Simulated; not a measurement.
An input:

Input:
```yaml
crystal:
  lattice:
    - [4.6300001648, 0.0, 0.0]
    - [-2.3150000824, 4.0096977622, 0.0]
    - [0.0, 0.0, 2.73]
  atoms:
    - { symbol: Au, position: [0.3333333333, 0.6666666667, 0.5] }
    - { symbol: Au, position: [0.6666666667, 0.3333333333, 0.5] }
    - { symbol: Nb, position: [0.0, 0.0, 0.0] }
kpoints:
  mp_grid: { grid: [8, 8, 12] }
hamiltonian:
  xc: r2scan
  pseudopotentials: { kind: paw }
scf:
  occupations: { method: gaussian, width: 0.1 }
relax:
  f_tol: 0.02
  max_steps: 150
  cell: {}
output: { eigenvalues: true }
```

Problem. How many symmetry operations and irreducible k-points will the run report?

Solution. 24 operations, 70 of 768 k-points.

Problem. With a cutoff of 500 eV, how many plane waves at Γ?

Solution. 1263.

It took about 30 core-seconds (a rough figure) on shared server cores.

Space group P6/mmm. The workflow started from an entry of the Crystallography Open Database (COD). Whether it is the stable phase at ambient conditions was not checked. The r²SCAN relaxation kept the symmetry of its start; whether a distortion lowers the energy is not shown. The run is not spin-polarised. Scalar-relativistic: spin–orbit coupling is off unless named, which matters more the heavier the elements.

Potentials: the later of the program's two PAW sets.

The program is a plane-wave DFT code.
